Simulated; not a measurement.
A starting guess for ZrAg:

```yaml
crystal:
  lattice:
    - [1.71244, -5.20702, 0.00000]
    - [1.71244, 5.20702, 0.00000]
    - [0.00000, 0.00000, 4.29788]
  atoms:
    - { symbol: Zr, position: [0.63900, 0.36100, 0.25000] }
    - { symbol: Ag, position: [0.91800, 0.08200, 0.25000] }
    - { symbol: Zr, position: [0.36100, 0.63900, 0.75000] }
    - { symbol: Ag, position: [0.08200, 0.91800, 0.75000] }
```

Q: What pressure and largest force component does PBEsol in a plane-wave PAW code find here?

A: 6.9 GPa and 1.22 eV/Å.

Q: Cell and atoms are relaxed under the start's symmetry. What changes?

A: The volume grows by 0.5 % and the energy changes by -134 meV/atom; space group Cmcm. Structure at the end of this first relaxation, on a coarse k-mesh:
```yaml
crystal:
  lattice:
    - [1.43219, -5.70215, 0.00000]
    - [1.43219, 5.70215, 0.00000]
    - [0.00000, 0.00000, 4.71574]
  atoms:
    - { symbol: Zr, position: [0.66255, 0.33745, 0.25000] }
    - { symbol: Ag, position: [0.92978, 0.07022, 0.25000] }
    - { symbol: Zr, position: [0.33745, 0.66255, 0.75000] }
    - { symbol: Ag, position: [0.07022, 0.92978, 0.75000] }
```

The start of the workflow was typed in or built on a structure type; neither database checked (COD, Materials Project) lists it. COD files the formula under space group No. 129. Whether it is the stable phase at ambient conditions was not checked. Symmetry was held in the PBEsol relaxation; whether a distortion lowers the energy is not shown. No spin polarisation was allowed.

Potentials: the later of the program's two PAW sets.
